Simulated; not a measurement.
SnGe:
```
SnGe
1.0
    2.05156     1.18447     3.34916
   -2.05156     1.18447     3.34916
    0.00000    -2.36894     3.34916
Sn Ge
1 1
Direct
  0.00000   0.00000   0.00000
  0.50000   0.50000   0.50000
```

Relaxed with PBE. Special points in fractions of this cell's reciprocal vectors: Γ (0.000, 0.000, 0.000); T (0.500, 0.500, 0.500); H2 (0.750, 0.250, 0.500); H0 (0.500, -0.250, 0.250); L (0.500, 0.000, 0.000); S0 (0.375, -0.375, 0.000); S2 (0.625, 0.000, 0.375); F (0.500, 0.000, 0.500).

Q: List the band energies nearest the Fermi level at these points for PBE in a plane-wave PAW code.

A: In eV from the Fermi level; about four levels below and three above (degenerate sets whole), none deeper than 8.9 eV; points with the same levels are listed once.

```tsv
k	below	above
Γ	-0.95	0.15 0.15 0.15
T	-8.84 -7.97	0.89 0.89 1.58 1.58
H2	-7.83 -6.69 -3.97 -3.97	2.27 2.66 6.61 6.61
L	-8.84 -7.97	0.89 0.89 1.58 1.59
S0	-6.70 -4.46 -1.68 -0.93	5.24 5.86 6.81
F	-4.99 -4.73 -2.33 -2.33	3.03 8.47 8.47
```

Space group Fm-3m (rock salt). The cell is a constructed one: a structure type filled with these elements; neither database checked (COD, Materials Project) lists it. Its standing as an ambient phase is unchecked. Symmetry was held in the PBE relaxation; whether a distortion lowers the energy is not shown. Point labels and valley counts follow the cell and symmetry of the run, lower than the named group. Scalar-relativistic: spin–orbit coupling is off unless named, which matters more the heavier the elements.

Potentials: the later of the program's two PAW sets.
